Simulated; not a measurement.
Data:

TiGe:
```cif
data_Ge3Ti3
_chemical_formula_sum 'Ti3 Ge3'
_space_group_name_H-M_alt 'P6/mmm'
_space_group_IT_number 191
_space_group_name_Hall '-P 6 2'
_cell_length_a 5.50162
_cell_length_b 5.50162
_cell_length_c 4.36073
_cell_angle_alpha 90.000
_cell_angle_beta 90.000
_cell_angle_gamma 120.000
loop_
_atom_site_label
_atom_site_type_symbol
_atom_site_symmetry_multiplicity
_atom_site_Wyckoff_symbol
_atom_site_fract_x
_atom_site_fract_y
_atom_site_fract_z
_atom_site_occupancy
Ti1 Ti 3 f 0.00000 0.50000 0.00000 1
Ge1 Ge 1 a 0.00000 0.00000 0.00000 1
Ge2 Ge 2 d 0.33333 0.66667 0.50000 1
```

This is the PBE-relaxed structure.

Task: All from PBE in a plane-wave PAW code, unless another level is named. Predict the electronic character.

Result: metallic (no gap).

Task: Next, the formation energy from the elements (no fitted shifts)?

Result: -28 kJ/mol of atoms.

Task: What about the density of states at the Fermi level?

Result: 1.2 states/eV per atom (mean over ±0.08 eV).

A made-up cell: these elements were put on the sites of a structure type; neither database checked (COD, Materials Project) lists it. Its standing as an ambient phase is unchecked. The cell was relaxed with PBE under the symmetry of its start; whether a distortion lowers the energy is not shown. The run is not spin-polarised. The references are the lowest solids computed at this level, not always the standard phases. Spin–orbit coupling is left out wherever it is not named.

Potentials: the later of the program's two PAW sets.
